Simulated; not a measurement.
KVF₃ (cubic perovskite, Pm-3m) at seven volumes, DFT-r²SCAN with PAW potentials, atoms relaxed at each with the cell held fixed in its cubic shape. One row is withheld.

```
V (Å³/atom)  P (GPa)  gap on the k-mesh (eV)
-----------  -------  ----------------------
12.710          9.20                    2.40
13.130          5.61                    2.35
13.549          2.57                    2.31
13.968          0.01                    2.28
14.387         -2.16                    2.26
14.806             ?                       ?
15.225         -5.54                    2.23
```

**Question.** Fit the shown pressures and predict the withheld one.

**Answer.** Third-order Birch–Murnaghan: P = (3/2)B₀(x^(7/2) − x^(5/2))[1 + (3/4)(B′ − 4)(x − 1)] with x = (V₀/V)^(2/3). Least squares on the six rows gives V₀ = 13.970 Å³/atom, B₀ = 78.39 GPa, B′ = 4.58. At V = 14.806, x = 0.9620 and P = -3.99 GPa. The run itself gave -4.00 GPa.

**Question.** Do the same for the gap.

**Answer.** A parabola in y = ln(V/V₀) gives E_g = 2.28 + (-0.9)y + (4)y² eV; at y = 0.0581 that is 2.24 eV. The run gave 2.24 eV.

The first step of the workflow began from a Materials Project structure, measured or hypothetical; the Crystallography Open Database files this formula in space group No. 221, but the cells were not matched. Its standing as an ambient phase is unchecked. The r²SCAN relaxation kept the symmetry of its start, as lowered by the spin order; its stability against distortions is not shown here. Magnetic state: antiferromagnetic, chosen from 3 collinear starts compared on coarse meshes (ties went to the first, and starts can fall back to one state), not a proven ground state. Other orbital occupations within this spin state were not tried. No Hubbard U is applied.

Potentials: the later of the program's two PAW sets.
